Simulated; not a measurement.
HgS in space group P3_221 (No. 154; Hg on 3a, S on 3b) under volume change, PBE+D3(BJ) (plane waves, PAW), shape and atoms relaxed at each volume.

| V (Å³/atom) | E − E(relaxed) (meV/atom) | P (GPa) | gap on the k-mesh (eV) |
|---|---|---|---|
| 21.619 | 18.1 | 3.22 | 0.95 |
| 22.331 | 7.2 | 1.81 | 1.04 |
| 23.044 | 1.6 | 0.77 | 1.15 |
| 23.757 | 0.0 | 0.00 | 1.27 |
| 24.470 | 1.3 | -0.57 | 1.38 |
| 25.182 | 4.8 | -0.99 | 1.48 |
| 25.895 | 10.0 | -1.31 | 1.58 |

Question: What does a third-order Birch–Murnaghan fit give for V₀, B₀ and B′?

Answer: V₀ = 23.75 Å³/atom, B₀ = 22.6 GPa, B′ = 9.1.

Question: How does the gap respond to pressure near equilibrium?

Answer: dE_g/d ln V ≈ 3.6 eV, so dE_g/dP = −(dE_g/d ln V)/B₀ ≈ -160 meV/GPa (for the gap sampled on this mesh).

Symmetry was held in the PBE+D3(BJ) relaxation; of distortions, only those at the zone centre were tested. Scalar-relativistic: spin–orbit coupling is off unless named, which matters more the heavier the elements.

Potentials: the later of the program's two PAW sets.
